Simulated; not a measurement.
**How far is this LaScF2 from the hull?**

Method: DFT PBE, scalar-relativistic, plane waves, PAW. All cells share a 420 eV cutoff and Γ-centred k meshes spaced at most about 0.3 Å⁻¹ (about 0.25 or finer for metals, 2π included). No spin polarisation.

Energies over the elements count from the elements' standard structures at the same level (F₂ as a molecule), with no fitted energy shifts.

All energies are static (0 K, no zero-point motion).

The competitors are the elements and 3 reference phases of this chemical system (from databases or known types: LaF2, LaF3, ScF3), relaxed at the same level; other known phases may be missing.

The candidate was reached from: BaCuO2 type (P4/mmm).

```cif
data_structure
_symmetry_space_group_name_H-M 'P 1'
_symmetry_Int_Tables_number 1
_cell_length_a 4.3839
_cell_length_b 4.3839
_cell_length_c 3.7071
_cell_angle_alpha 90.000
_cell_angle_beta 90.000
_cell_angle_gamma 90.000
_cell_volume 71.25
loop_
_atom_site_label
_atom_site_type_symbol
_atom_site_fract_x
_atom_site_fract_y
_atom_site_fract_z
_atom_site_occupancy
La1 La 0.50000 0.50000 0.50000 1
Sc1 Sc 0.00000 0.00000 0.00000 1
F1 F 0.50000 0.00000 0.00000 1
F2 F 0.00000 0.50000 0.00000 1
```

Task: Is it stable, and against what?

Result: Not stable. Its formation energy is -2.179 eV/atom. The lowest competing mixture at this composition is this:

```json
{"phase": "La", "space group": "-", "source": "element", "share of atoms": "0.0833", "ΔE_f (eV/atom)": "0.000"}
{"phase": "Sc", "space group": "-", "source": "element", "share of atoms": "0.2500", "ΔE_f (eV/atom)": "0.000"}
{"phase": "LaF3", "space group": "P-3c1 (No. 165)", "source": "Materials Project", "share of atoms": "0.6667", "ΔE_f (eV/atom)": "-4.139"}
```

The mixture lies at -2.759 eV/atom, and the candidate lies 0.58 eV/atom above it. The candidate matches no cell in the subsets of the Crystallography Open Database and the Materials Project at hand. The margin is far too high for a likely synthesis.
